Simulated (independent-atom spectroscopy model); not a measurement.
**X-ray reflectivity of MgO / MgF₂ / WSe₂ / SiO₂**

Calculated: specular X-ray reflectivity by Parratt recursion with Névot-Croce roughness and Henke factors; no beam divergence or background; θ is the grazing angle of incidence, not 2θ. Photon energy 8047.8 eV; layers from the top.

```
layer  density (g/cm³)  thickness (nm)  roughness of its top (nm)
  MgO             3.55            19.7                       0.81
 MgF₂             2.92            5.41                        0.8
 WSe₂             8.64            21.8                       0.69
 SiO₂              2.2       substrate                       0.24
```

```csv
θ (°),log₁₀ R
0.07,0.00
0.09,0.00
0.11,0.00
0.13,-0.01
0.15,-0.01
0.17,-0.01
0.19,-0.01
0.21,-0.01
0.23,-0.01
0.25,-0.02
0.27,-0.04
0.29,-0.14
0.31,-0.30
0.33,-0.12
0.35,-0.16
0.37,-0.34
0.39,-0.59
0.41,-0.76
0.43,-1.25
0.45,-1.00
0.47,-0.93
0.49,-1.25
0.51,-1.81
0.53,-1.94
0.55,-2.33
0.57,-2.38
0.59,-1.70
0.61,-1.53
0.63,-1.71
0.65,-2.22
0.67,-2.69
0.69,-2.56
0.71,-2.94
0.73,-3.62
0.75,-2.46
0.77,-2.17
0.79,-2.24
0.81,-2.61
0.83,-3.01
0.85,-2.83
0.87,-2.85
0.89,-3.46
0.91,-3.97
0.93,-2.94
0.95,-2.72
0.97,-2.83
0.99,-3.12
1.01,-3.15
1.03,-3.01
1.05,-3.12
```

The reflectivity stays below one half from 0.37° on. Away from its ends the grid shows 8 minima deeper than 0.02 in log₁₀ R, and log₁₀ R is -3.1 at 1.05°.
